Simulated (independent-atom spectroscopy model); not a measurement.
**X-ray fluorescence of Nb₄CoSi**

Material: Nb₄CoSi, density 7.817 g/cm³ (from a DFT-relaxed cell). Calculated with the Sherman equation for a thick sample under monochromatic light: primary fluorescence only, ideal detector. Only a fixed set of main lines is modelled (Kα, Kβ; from Sc Lℓ, Lη, Lα, Lβ1-4,6,15, Lγ1-3; from Gd Mα and Mβ, which are rough), and Siegbahn partners within 80 eV are merged at their weighted mean. Lines under 1 keV or 0.3 % are left out.

Input settings:

```yaml
task: "xrf"
elements: ["Nb", "Co", "Si"]
counts: [4, 1, 1]
density: 7.817   # g/cm^3
photon_energy: 17.479   # keV
incidence_angle: 45   # deg
take_off_angle: 45   # deg
```

Conditions: 17.479 keV photons, incidence 45°, take-off 45° from the surface.

| energy (keV) | assignment | relative intensity | depth (μm) |
| --- | --- | --- | --- |
| 2.166 | Nb Lα1,2 | 3.2 | 0.96 |
| 2.257 | Nb Lβ1 | 1.2 | 1.1 |
| 2.329 | Nb Lβ3,4 | 0.80 | 1.1 |
| 6.925 | Co Kα1,2 | 100.0 | 4.3 |
| 7.649 | Co Kβ1,3 | 17.1 | 5.5 |

The depth is the 1/e sampling depth of each line in this geometry.

Problem. How do the shares of the listed intensity compare with the atomic fractions?

Solution. Co: 95.8 % of the intensity, 16.7 % of the atoms; Nb: 4.2 % of the intensity, 66.7 % of the atoms. Excitation, fluorescence yield and absorption in the matrix differ from line to line. No peak is listed for Si (not excited, outside the range or under the cut).
